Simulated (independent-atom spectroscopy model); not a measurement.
**Electron backscattering and penetration of Li₅NCl₂**

Material: Li₅NCl₂, density 1.85 g/cm³ (from a DFT-relaxed cell). Monte Carlo simulation with 6000 electron tracks, free-atom Dirac elastic cross sections and the Joy-Luo stopping power; no straggling, secondaries or channelling.

Beam tilt 60° from the normal.

| beam (keV) | backscatter coefficient | mean exit energy / beam energy | depth holding 99 % of tracks (nm) | median deposition depth (nm) | radius holding 90 % of exits (nm) |
| --- | --- | --- | --- | --- | --- |
| 3 | 0.32 | 0.68 | 170 | 44 | 130 |
| 5 | 0.34 | 0.68 | 390 | 100 | 300 |
| 20 | 0.33 | 0.69 | 4200 | 1200 | 3300 |

Run: 0.54 s of CPU time on 1 thread of Intel(R) Xeon(R) Processor @ 2.60GHz (shared host), peak memory 0.87 GiB.
